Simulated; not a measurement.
The cell whose phonons are given is a generated cell of TiAl3: the first start was made by placing the elements on the sites of a structure type, and the end was not matched to a known phase here, so it may be hypothetical. Known forms of TiAl3 include space group No. 139.

Phonons of a relaxed structure of TiAl₃ by density-functional perturbation theory (low response-accuracy setting, no LO–TO term) at Γ and zone-boundary points with q components 0 or ½ of the primitive reciprocal vectors. Level of theory: PBE (plane waves to 420 eV, PAW, scalar-relativistic). Γ-centred k-mesh 6×6×14, Fermi–Dirac smearing 0.05 eV. The values are rounded to 5 cm⁻¹; in metals and narrow-gap cells they move by 10 % and more with mesh and smearing.

```yaml
crystal:
  lattice:
    - [7.53836, 0.00000, 0.00000]
    - [-3.76918, 6.52841, 0.00000]
    - [0.00000, 0.00000, 2.89223]
  atoms:
    - { symbol: Al, position: [0.31471, 0.00000, 0.00000] }
    - { symbol: Al, position: [0.31471, 0.31471, 0.50000] }
    - { symbol: Al, position: [0.00000, 0.31471, 0.00000] }
    - { symbol: Al, position: [0.68529, 0.00000, 0.50000] }
    - { symbol: Al, position: [0.68529, 0.68529, 0.00000] }
    - { symbol: Al, position: [0.00000, 0.68529, 0.50000] }
    - { symbol: Ti, position: [0.33333, 0.66667, 0.25000] }
    - { symbol: Ti, position: [0.66667, 0.33333, 0.75000] }
```

Space group P6₃22 (No. 182).

**Question.** Are there soft modes? Where, and how strong?

**Answer.** It is dynamically unstable: imaginary modes at Γ (170i cm⁻¹), M (½, 0, 0) (135i cm⁻¹), A (0, 0, ½) (90i cm⁻¹), L (½, 0, ½) (45i cm⁻¹).

**Question.** Give the phonon wavenumbers.

**Answer.** 
```csv
q,wavenumbers (cm⁻¹; i marks imaginary)
Γ,"170i, 140i, 135i (×2), 60i (×2), 0 (×3), 120 (×2), 150, 160, 205 (×2), 210, 240 (×2), 270, 315 (×2), 345 (×2), 365"
"M (½, 0, 0)","135i, 125i, 100i, 95i, 60i, 40 (×2), 55, 95, 115, 135, 140, 150, 160, 175, 205, 240, 255, 265, 280, 300, 345, 360, 385"
"A (0, 0, ½)","90i (×2), 60i (×2), 125 (×2), 175 (×2), 185 (×2), 200 (×2), 230 (×2), 235 (×2), 270 (×2), 295 (×2), 320 (×2), 385 (×2)"
"L (½, 0, ½)","45i (×2), 85 (×2), 135 (×2), 155 (×2), 160 (×2), 215 (×2), 225 (×2), 240 (×2), 255 (×2), 305 (×2), 335 (×2), 365 (×2)"
```

**Question.** The atoms are displaced along the most unstable mode at Γ (largest move 0.15 Å) and cell and atoms are relaxed. What results?

**Answer.** The pattern moves Al by 0.37, Ti by 1.00 (largest amplitude of each element, relative to the largest of all) and lowers the symmetry to P321 (No. 150) in a cell of 8 atoms. On relaxation it does not go back: it reaches P-62m (No. 189), 0.18 eV/atom below the parent; volume -3.4 %.

```cif
data_Al6Ti2
_chemical_formula_sum 'Al6 Ti2'
_space_group_name_H-M_alt 'P-62m'
_space_group_IT_number 189
_space_group_name_Hall 'P -6 -2'
_cell_length_a 7.27337
_cell_length_b 7.27337
_cell_length_c 3.00100
_cell_angle_alpha 90.000
_cell_angle_beta 90.000
_cell_angle_gamma 120.000
loop_
_atom_site_label
_atom_site_type_symbol
_atom_site_symmetry_multiplicity
_atom_site_Wyckoff_symbol
_atom_site_fract_x
_atom_site_fract_y
_atom_site_fract_z
_atom_site_occupancy
Al1 Al 3 g 0.62588 0.62588 0.50000 1
Al2 Al 3 f 0.24338 0.24338 0.00000 1
Ti1 Ti 2 c 0.33333 0.66667 0.00000 1
```

**Question.** The atoms are displaced along the most unstable mode at M (½, 0, 0) (largest move 0.15 Å) and cell and atoms are relaxed. What results?

**Answer.** The pattern moves Al by 0.49, Ti by 1.00 (largest amplitude of each element, relative to the largest of all) and lowers the symmetry to P2₁2₁2₁ (No. 19) in a cell of 16 atoms. On relaxation it does not go back: it reaches Pnma (No. 62), 0.22 eV/atom below the parent; volume -6.4 %.

TiAl3 is modelled in the orthorhombic space group Pnma (No. 62), Pearson symbol oP16. Cell: a = 7.293 Å, b = 2.893 Å, c = 12.627 Å, α = β = γ = 90.00°. Al1 on 4c has 8 Al at 2.746–2.893 Å and 4 Ti at 2.878–2.918 Å. Al2 on 4c has 9 Al at 2.736–2.893 Å and 1 Ti at 2.801 Å and 1 Ti at 2.972 Å. Al3 on 4c sees 7 Al at 2.736–2.893 Å and 3 Ti at 2.757–2.785 Å. Ti on 4c is surrounded by 9 Al at 2.757–2.972 Å and 2 Ti at 2.893 Å and 2 Ti at 3.573 Å. (Neighbours: up to the widest gap in distance over summed covalent radii, below 1.35, at either atom.)

No spin polarisation in the result. A magnetic state may lie lower.
